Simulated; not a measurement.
MgO:
Space group R-3m, hexagonal axes (No. 166); a = b = 2.9629 Å, c = 59.2849 Å, α = β = 90.00°, γ = 120.00°

```json
[
 {"atom": "Mg", "site": "6c", "symmetry": "3m", "x": "0.0000", "y": "0.0000", "z": "0.3756"},
 {"atom": "Mg", "site": "6c", "symmetry": "3m", "x": "0.0000", "y": "0.0000", "z": "0.2077"},
 {"atom": "Mg", "site": "6c", "symmetry": "3m", "x": "0.0000", "y": "0.0000", "z": "0.0846"},
 {"atom": "Mg", "site": "3b", "symmetry": "-3m", "x": "0.0000", "y": "0.0000", "z": "0.5000"},
 {"atom": "Mg", "site": "3a", "symmetry": "-3m", "x": "0.0000", "y": "0.0000", "z": "0.0000"},
 {"atom": "O", "site": "6c", "symmetry": "3m", "x": "0.0000", "y": "0.0000", "z": "0.1462"},
 {"atom": "O", "site": "6c", "symmetry": "3m", "x": "0.0000", "y": "0.0000", "z": "0.4385"},
 {"atom": "O", "site": "6c", "symmetry": "3m", "x": "0.0000", "y": "0.0000", "z": "0.3129"},
 {"atom": "O", "site": "6c", "symmetry": "3m", "x": "0.0000", "y": "0.0000", "z": "0.2692"}
]
```
(The calculation used a cell of 16 atoms; values per cell refer to that cell.)

Relaxed at zero pressure with r²SCAN in a plane-wave PAW code.

### Question
The volume is raised by 3 % and shape and atoms relax at that volume. What pressure results, and how do the axes share the change?

### Answer
-4.5 GPa; a 1.0 %, b 1.0 %, c 0.9 %; the energy rises by 4 meV/atom.

### Question
The gap sampled on the k-mesh is 4.98 eV before. And after?

### Answer
4.73 eV.

### Question
Give the new structure.

### Answer

Space group R-3m, hexagonal axes (No. 166); a = 2.9929 Å, b = 2.9929 Å, c = 59.8456 Å, α = 90.00°, β = 90.00°, γ = 120.00°

| atom | site | symmetry | x | y | z |
|---|---|---|---|---|---|
| Mg | 6c | 3m | 0.0000 | 0.0000 | 0.3756 |
| Mg | 6c | 3m | 0.0000 | 0.0000 | 0.2077 |
| Mg | 6c | 3m | 0.0000 | 0.0000 | 0.0846 |
| Mg | 3b | -3m | 0.0000 | 0.0000 | 0.5000 |
| Mg | 3a | -3m | 0.0000 | 0.0000 | 0.0000 |
| O | 6c | 3m | 0.0000 | 0.0000 | 0.1462 |
| O | 6c | 3m | 0.0000 | 0.0000 | 0.4385 |
| O | 6c | 3m | 0.0000 | 0.0000 | 0.3129 |
| O | 6c | 3m | 0.0000 | 0.0000 | 0.2692 |

The phase is kept; no other phase was compared at this pressure.

The workflow started from a Materials Project entry (that database holds measured and hypothetical structures alike); the Crystallography Open Database copy checked does not list it. It is not the phase usual at ambient conditions (space group No. 225). Symmetry was held in the r²SCAN relaxation; its stability against distortions is not shown here.

Potentials: the earlier of the program's two PAW sets. The files were generated under PBE; for other functionals the program regenerates the frozen cores, and for LDA and PBEsol the local potential too.
